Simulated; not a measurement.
According to PBE (plane waves, PAW), As₂S₃ in the triclinic phase (P-1; Pearson symbol aP20) relaxes to a = 5.922 Å, b = 9.091 Å, c = 11.213 Å, α = 98.1°, β = 99.5°, γ = 90.1°. As on 2i has 3 nearest neighbours from 2.29 Å (trigonal pyramidal); As on 2i has 3 nearest neighbours from 2.28 Å (trigonal pyramidal); As on 2i has 3 nearest neighbours from 2.28 Å (trigonal pyramidal); As on 2i has 3 nearest neighbours from 2.29 Å (trigonal pyramidal). Its formation energy from the elements is -0.14 eV/atom, with no fitted shifts.

It is gapped at this level: 2.04 eV (indirect).

The workflow started from a Materials Project entry (that database holds measured and hypothetical structures alike); the Crystallography Open Database files this formula in space group No. 2, but the cells were not matched. Whether it is the stable phase at ambient conditions was not checked. Symmetry was held in the PBE relaxation; whether a distortion lowers the energy is not shown. The volume lies over 15 % above that of the usual cell of this phase: another minimum, or an error of the functional. A crystal of weakly bound layers computed without a dispersion correction: the cell and the soft elastic constants depend strongly on that. The references are the lowest solids computed at this level, not always the standard phases. Spin–orbit coupling is left out wherever it is not named.

Potentials: the later of the program's two PAW sets.
